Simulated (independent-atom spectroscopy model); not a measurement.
**MgMn₃CrO₈: electron backscattering and penetration**

Material: MgMn₃CrO₈, density 4.108 g/cm³ (from a DFT-relaxed cell). Simulated by single-scattering Monte Carlo in a thick homogeneous target (6000 tracks per energy, so values carry statistical noise): Dirac partial-wave elastic cross sections of free atoms and continuous slowing down by the Joy-Luo formula, without straggling or secondary electrons. Tracks are followed down to 3 % of the beam energy or 100 eV, whichever is larger.

Beam tilt 30° from the normal.

```tsv
beam (keV)	backscatter coefficient	mean exit energy / beam energy	depth holding 99 % of tracks (nm)	median deposition depth (nm)	radius holding 90 % of exits (nm)
2	0.26	0.65	48	15	28
10	0.24	0.66	640	210	410
20	0.24	0.65	2100	690	1400
```

Run: 1.0 s of CPU time on 1 thread of Intel(R) Xeon(R) Processor @ 2.60GHz (shared host), peak memory 0.87 GiB.
